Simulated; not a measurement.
Does relaxation matter for the field gradients of SiC with indium replacing C?

Start: a supercell of SiC (zinc blende type, F-43m) built from a Materials Project structure (computed, not necessarily an observed phase), with all atoms left at the host's positions.

Space group F-43m (No. 216); a = 13.0620 Å.

```
site  Wyckoff  site symmetry       x       y       z
 Si1       4d           -43m  0.2500  0.7500  0.2500
 Si2      48h            ..m  0.4167  0.7500  0.4167
 Si5      16e            .3m  0.5833  0.5833  0.4167
 Si9      16e            .3m  0.9167  0.4167  0.5833
Si15      24g           2.mm  0.7500  0.4167  0.7500
  In       4a           -43m  0.0000  0.0000  0.0000
 C29      48h            ..m  0.1667  0.0000  0.1667
 C32      16e            .3m  0.3333  0.8333  0.1667
 C36      16e            .3m  0.6667  0.6667  0.3333
 C42      24f           2.mm  0.5000  0.6667  0.5000
```

One atom of each set is listed; the run and its k-mesh use a cell of 54 atoms with edges of 9.24, 9.24, 9.24 Å.

The numbers come from a DFT calculation (PBE, plane waves and PAW, scalar-relativistic, 420 eV cutoff, Γ-centred 3×3×3 k-points, Fermi–Dirac smearing 0.01 eV, cell charge -1).

The largest force at the start is 16 eV/Å. Relaxing the ions at fixed cell moves them by 0.393 Å at most (atom 27, Si) and 0.112 Å rms.

```tsv
site	moved (Å)	first shell before	first shell after	V_zz before (10²¹ V/m²)	η before
Si2	0.003	4 C at 1.89 Å	4 C at 1.88–1.89 Å	0.26	0.43
Si5	0.003	4 C at 1.89 Å	4 C at 1.88–1.89 Å	-0.10	0.00
Si9	0.393	3 C at 1.89 Å, 1 In at 1.89 Å	3 C at 1.86 Å, 1 In at 2.28 Å	-6.28	0.00
Si15	0.002	4 C at 1.89 Å	4 C at 1.84–1.89 Å	0.45	0.59
In	0.000	4 Si at 1.89 Å	4 Si at 2.28 Å	0.00	–
C29	0.074	4 Si at 1.89 Å	4 Si at 1.84–1.88 Å	-0.49	0.38
C32	0.000	4 Si at 1.89 Å	4 Si at 1.88–1.89 Å	0.077	0.00
C36	0.005	4 Si at 1.89 Å	4 Si at 1.88–1.89 Å	0.080	0.00
C42	0.002	4 Si at 1.89 Å	4 Si at 1.89 Å	0.019	0.48
```

Q: What are V_zz and η after the relaxation?

A: 

```csv
site,V_zz after,η after,change of V_zz
Si2,0.20,0.39,–
Si5,-0.22,0.00,-0.12
Si9,-2.78,0.00,+3.50
Si15,-1.38,0.38,–
In,0.00,–,0.00
C29,-1.02,0.72,-0.53
C32,0.090,0.00,+0.01
C36,-0.090,0.00,-0.17
C42,0.065,0.14,–
```

The largest change of V_zz along a kept axis is on Si9, from -6.28 to -2.78. Small gradients that grow severalfold: Si15 (0.45 to -1.38). In per cent, |V_zz| changes by -56 on Si (all sites that start above 2). On C29 V_xx and V_yy change places (or their axes turn by over 50°), so the two values of η hide a larger change. V_zz changes sign on C36 (same axis). On Si15, Si2, C42 the largest principal value lies along another axis in the second run, so the two V_zz can't be compared directly. Other sites without a gradient aren't listed. The electronic state changes along with the positions (the gap closes), so the changes aren't those of geometry alone.

The defect repeats with the cell of 54 atoms, so it feels its images: sites between two images don't show the values beside a lone defect, and zeros or small values of η there can come from the images' arrangement. A uniform background compensates the cell's charge. Without spin–orbit coupling (the program notes it for In) the gradients can shift by some per cent, and by up to a factor of two, as the program warns.
Before: With a gap of 0.4 eV on this mesh, small gradients can still move by 0.1 × 10²¹ V/m² or more as the k-mesh gets denser. The cell keeps the host's lattice, where the PBE pressure is 18 GPa (in a charged cell this depends on the convention for the mean potential). The neighbours have not yet relaxed around the defect (largest force 16 eV/Å), so the values at and beside it are those of a strained start, not of the defect in a real crystal.
After: The run isn't spin-polarised, and a state with spin may lie lower. The relaxation keeps the site symmetry -43m of the start, so the impurity can't leave its site; a distortion that would localise the partly filled state isn't explored. The defect cell has no gap above 0.1 eV on its mesh, so the values can hang on the smearing and the k-mesh. The cell keeps the host's lattice, where the PBE pressure is 11 GPa (in a charged cell this depends on the convention for the mean potential).

Timing: of two timed runs behind this (inputs of 54 atoms), the shorter took 27 s of wall time and the longer 76 s, on one thread of AMD EPYC 9R45 (Zen 5). Launch command: `dft run input.yaml --threads 1 --pin off --max-ram 3072MiB --backend cpu --events-out ev --progress --plain --runs-dir out`. The machines were shared, so the times are rough. The program was a development build.
